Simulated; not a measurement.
A short materials screen. The layers that confine heat around a phase-change memory cell, and thermal barrier coatings, want the lowest attainable thermal conductivity.

monoclinic ZrO2 serves as the reference. High-temperature limit of the Cahill–Pohl model. A layer 20 nm thick carries 2 GW/m².

Levels of theory: v_l, v_t, Young's modulus: LDA, elastic tensor, Hill average; volume per atom: LDA, relaxed cell; gap: LDA.

Runs started from generated or typed cells of the structure named: LaScO3; monoclinic ZrO2. No claim is made that these are known or stable phases: ZrO2 (Pnma, oP12); SiO2 (Ama2, oS24). Over 15 meV/atom above the lowest phase of their formula at hand: ZrO2 (Pnma, oP12) (27 meV/atom, r²SCAN). Spin–orbit coupling is left out unless named; it moves the gap of ZrO2 (Pnma, oP12), monoclinic ZrO2 by under 0.05 eV; no shift is given for LaScO3.

Definitions used: κ_min = k_B n^(2/3)(v_l + 2v_t)/2.48 = 0.5567 (v_l + 2v_t)/V^(2/3); drop = flux × thickness/κ_min; relative value = κ_min/κ_min,ref.

```tsv
crystal	v_l (km/s)	v_t (km/s)	V (Å³/atom)	Young's modulus (GPa)	E_g (eV)	κ_min (W/(m·K))	temperature drop (K)	κ_min (relative)
LaScO3 (Pnma)	7.01	3.81	12.72	226	3.90	1.495	27	0.49
ZrO2 (Pnma, oP12)	7.03	3.88	11.48	229	4.17	1.618	25	0.97
monoclinic ZrO2, reference	7.20	4.00	11.35	245	3.60	1.675	24	1.00
SiO2 (Ama2, oS24)	5.21	3.59	14.94	60.1	5.63	1.137	35	0.68
```

Q: Check the column «κ_min (relative)» against the rules: one row is wrong. Find and correct it.

A: The row of LaScO3 shows 0.49. From its own inputs, relative κ_min: 1.495/1.675 = 0.89. The other rows agree with the rules.

With the correction: By relative κ_min (lowest first): SiO2 (Ama2, oS24) (0.68 ± 0.030), LaScO3 (0.89 ± 0.040), ZrO2 (Pnma, oP12) (0.97 ± 0.043) ≈ monoclinic ZrO2 (1.00 ± 0.044). The ± follows from allowances picked for this note (v_l 5 %, v_t 5 %, volume per atom 4 %), carried to first order and added in quadrature, each row's own inputs moving alone; ≈ joins neighbours closer than their two ± added in quadrature. 2 of the 3 others clearly beat the reference on this figure.

κ_min estimates the floor for disordered forms near or above the Debye temperature; it is no prediction for the crystal, which as a rule conducts more, and far more where bonds are stiff. Only crystals with gaps over 1.2 eV at this level were drawn, so that electrons carry little heat when undoped. Where several phases of a formula are at hand, those over 0.1 eV/atom above the lowest were not drawn (by r²SCAN where it compared them, else by the largest value; a layered or molecular lowest phase counts only with a dispersion term); other phases could lie lower still. Crystals of Pb, Bi, Tl or Hg, those whose gap spin–orbit coupling moves by over 0.3 eV, and those of Te, I or Sb with no such test at hand were not drawn. Rows were sampled with a lean to familiar crystals, related or not, whatever their agreement with measurement; tables with many equal figures were not kept. Limits of the draw: no hydrogen; for moduli and speeds, an anisotropy index under 2.5, no layered crystals; no unfamiliar magnets, and cubic perovskites only if shown or known to be stable. As a rule kept out of such tables: 4f compounds, open-shell compounds run without a Hubbard term, cells found unstable in the tests at hand, cells close to a higher symmetry, and runs set to a pressure or over 12 % in volume from the crystal's fullest run.
